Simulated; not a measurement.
InAs:
```yaml
crystal:
  lattice:
    - [0.00000, 3.05416, 3.05416]
    - [3.05416, 0.00000, 3.05416]
    - [3.05416, 3.05416, 0.00000]
  atoms:
    - { symbol: As, position: [0.75000, 0.75000, 0.75000] }
    - { symbol: In, position: [0.00000, 0.00000, 0.00000] }
```

Relaxed with r²SCAN.

### Question
Give charges and volumes of the independent atoms from Bader basins, r²SCAN (plane waves, PAW).

### Answer


| atom | Bader charge (e) | Bader volume (Å³) |
|---|---|---|
| As1 | -0.84 | 33.3 |
| In2 | +0.84 | 23.7 |

Space group F-43m (zinc blende). The r²SCAN relaxation kept the symmetry of its start; phonons on a q-mesh show no instability.

Potentials: the later of the program's two PAW sets.
